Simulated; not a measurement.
Simulated powder pattern, Cu Kα, λ = 1.54184 Å (kinematic, ideal powder, no thermal factors, no anomalous dispersion; the 30 strongest lines at most, above 1 %, up to 2θ = 90°):

```tsv
2θ (°)	d (Å)	I/Imax (%)
15.16	5.844	5.7
29.44	3.034	63
30.60	2.922	36
33.28	2.693	100
42.98	2.104	45
46.63	1.948	4.5
52.23	1.752	46
54.71	1.678	1.2
56.11	1.639	38
61.09	1.517	7.2
61.75	1.502	28
63.35	1.468	15
69.87	1.346	10
71.70	1.316	9.8
72.59	1.302	6.5
80.20	1.197	12
82.54	1.169	2.5
84.49	1.147	5.5
86.49	1.125	12
86.81	1.122	1.4
89.96	1.091	6.2
```

The pattern belongs to a structure relaxed with the unnamed program at the PBEsol level (PAW).

### Question
Pick the material that matches.
A) NbCuN2, R-3m (Nb on 3b, Cu on 3a, N on 6c)
B) AlGaAs2, P-4m2 (Ga on 1a, As on 2g, Al on 1c)
C) Ga2PN, P3m1 (Ga on 1a, Ga on 1c, P on 1a, N on 1c)
D) Ti2AlN, P6_3/mmc (Ti on 4f, Al on 2d, N on 2a)

### Answer
C, Ga2PN, P3m1 (Ga on 1a, Ga on 1c, P on 1a, N on 1c)

### Question
Give the lattice parameters.

### Answer
a = 3.503 Å, c = 5.844 Å.

The start of the workflow was typed in or built on a structure type; neither database checked (COD, Materials Project) lists it. Its standing as an ambient phase is unchecked. The cell was relaxed with PBEsol under the symmetry of its start; its stability against distortions is not shown here.

Potentials: the earlier of the program's two PAW sets. The files were generated under PBE; for other functionals the program regenerates the frozen cores, and for LDA and PBEsol the local potential too.
